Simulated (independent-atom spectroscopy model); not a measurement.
## Angle-resolved photoemission from 0.75 nm Nb on SiO₂

Calculated: angle-resolved photoelectron peak ratio of a uniform film on a substrate, with effective attenuation lengths from TPP-2M inelastic mean free paths (nominal band gaps) corrected for elastic scattering by the single-scattering albedo, Dirac-Hartree-Slater cross sections, magic-angle geometry in the dipole approximation. Angles are from the surface normal. Film Nb (8.27 g/cm³) on SiO₂ (2.2 g/cm³), photon energy 1486.7 eV, peaks Nb 3p3/2 (film) and O 1s (substrate).

Attenuation lengths: 1.60 nm for the film peak in the film, 1.39 nm for the substrate peak in the film and 2.59 nm in the substrate.

The ratio is R = R∞·[1 − exp(−d/(L_f cos θ))]/exp(−d/(L_s cos θ)), with L_f and L_s the first two lengths and R∞ = 1.438 the ratio of the bulk signals, which holds the third.

| emission angle (°) | film/substrate ratio |
| --- | --- |
| 0 | 0.920 |
| 10 | 0.938 |
| 20 | 0.999 |
| 30 | 1.12 |
| 40 | 1.33 |
| 45 | 1.49 |
| 50 | 1.72 |
| 55 | 2.05 |
